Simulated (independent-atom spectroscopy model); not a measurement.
## X-ray reflectivity of GaN / MoSe₂ / SrTiO₃

Simulated: specular X-ray reflectivity by Parratt recursion with Névot-Croce roughness and Henke factors; no beam divergence or background; θ is the grazing angle of incidence, not 2θ. Photon energy 8047.8 eV; layers from the top.

```
 layer  density (g/cm³)  thickness (nm)  roughness of its top (nm)
   GaN             5.48            2.39                       0.21
 MoSe₂             6.34            27.2                       0.61
SrTiO₃             5.12       substrate                       0.54
```

(θ (°), log₁₀ R): (0.080, -0.01), (0.110, -0.01), (0.140, -0.01), (0.170, -0.02), (0.200, -0.02), (0.230, -0.03), (0.260, -0.04), (0.290, -0.06), (0.320, -0.11), (0.350, -0.43), (0.380, -0.94), (0.410, -1.04), (0.440, -1.44), (0.470, -1.60), (0.500, -1.61), (0.530, -1.83), (0.560, -2.12), (0.590, -2.14), (0.620, -2.13), (0.650, -2.31), (0.680, -2.57), (0.710, -2.61), (0.740, -2.56), (0.770, -2.65), (0.800, -2.88), (0.830, -3.01), (0.860, -2.94), (0.890, -2.94), (0.920, -3.09), (0.950, -3.29), (0.980, -3.29), (1.010, -3.22), (1.040, -3.26), (1.070, -3.43), (1.100, -3.56), (1.130, -3.50), (1.160, -3.45), (1.190, -3.53), (1.220, -3.69), (1.250, -3.75), (1.280, -3.68), (1.310, -3.66), (1.340, -3.75), (1.370, -3.88), (1.400, -3.91), (1.430, -3.84), (1.460, -3.84), (1.490, -3.94), (1.520, -4.05), (1.550, -4.05), (1.580, -4.01), (1.610, -4.02), (1.640, -4.12), (1.670, -4.21), (1.700, -4.21), (1.730, -4.17), (1.760, -4.20), (1.790, -4.29), (1.820, -4.37), (1.850, -4.36)

The reflectivity stays below one half from 0.35° on. Away from its ends the grid shows 8 minima deeper than 0.02 in log₁₀ R, and log₁₀ R is -4.4 at 1.85°.
